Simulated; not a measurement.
Relaxed-ion elastic tensor of ZnCu in space group Fd-3m (No. 227; Cu on 8b, Zn on 8a) in GPa (Voigt order), r²SCAN (plane waves, PAW); density 8.58 g/cm³, 12.48 Å³ per atom.

```json
[
 {"": "1", "1": "135.4", "2": "133.2", "3": "133.2", "4": "0.0", "5": "0.0", "6": "0.0"},
 {"": "2", "1": "133.2", "2": "135.4", "3": "133.2", "4": "0.0", "5": "0.0", "6": "0.0"},
 {"": "3", "1": "133.2", "2": "133.2", "3": "135.4", "4": "0.0", "5": "0.0", "6": "0.0"},
 {"": "4", "1": "0.0", "2": "0.0", "3": "0.0", "4": "97.2", "5": "0.0", "6": "0.0"},
 {"": "5", "1": "0.0", "2": "0.0", "3": "0.0", "4": "0.0", "5": "97.2", "6": "0.0"},
 {"": "6", "1": "0.0", "2": "0.0", "3": "0.0", "4": "0.0", "5": "0.0", "6": "97.2"}
]
```

### Question
Is the crystal mechanically stable?

### Answer
Only marginally, at these settings (17×17×17 k-mesh): the smallest eigenvalue of C, C11 − C12, is 2.2 GPa. In a metal, another mesh or smearing could change the sign of so small a value; G_R hangs on the same difference.

### Question
Work out the Voigt and Reuss bounds. Is their mean of use?

### Answer
K_V = 134, K_R = 134; G_V = 58.8, G_R = 2.7 GPa. The bounds lie so far apart that a Hill average or a Debye temperature from it would say little.

The start of the workflow was typed in or built on a structure type; neither database checked (COD, Materials Project) lists it. It is not the phase usual at ambient conditions (space group No. 221). Symmetry was held in the r²SCAN relaxation; whether a distortion lowers the energy is not shown. No spin polarisation was allowed. As this level gives no gap, shear constants depend on the k-mesh and smearing (Fermi–Dirac, 0.1 eV here).

Potentials: the earlier of the program's two PAW sets. The files were generated under PBE; for other functionals the program regenerates the frozen cores, and for LDA and PBEsol the local potential too.
